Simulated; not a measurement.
Consider the following.

NaI:
```
NaI
1.0
    0.00000     3.23041     3.23041
    3.23041     0.00000     3.23041
    3.23041     3.23041     0.00000
Na I
1 1
Cartesian
  0.00000   0.00000   0.00000
  3.23041   3.23041   3.23041
```

This is the r²SCAN-relaxed structure.

Task: All from DFT-r²SCAN with PAW potentials, unless another level is named. Predict the electronic dielectric constant ε∞ (DFPT).

Result: 3.16.

Task: And the Bader charges?

Result: Na +0.87, I -0.87 e.

Task: And the static dielectric constant ε0 (ions relaxed, cell fixed)?

Result: 6.97.

Space group Fm-3m (rock salt). Symmetry was held in the r²SCAN relaxation; phonons on a q-mesh show no instability. Scalar-relativistic: spin–orbit coupling is off unless named, which matters more the heavier the elements.

Potentials: the later of the program's two PAW sets.
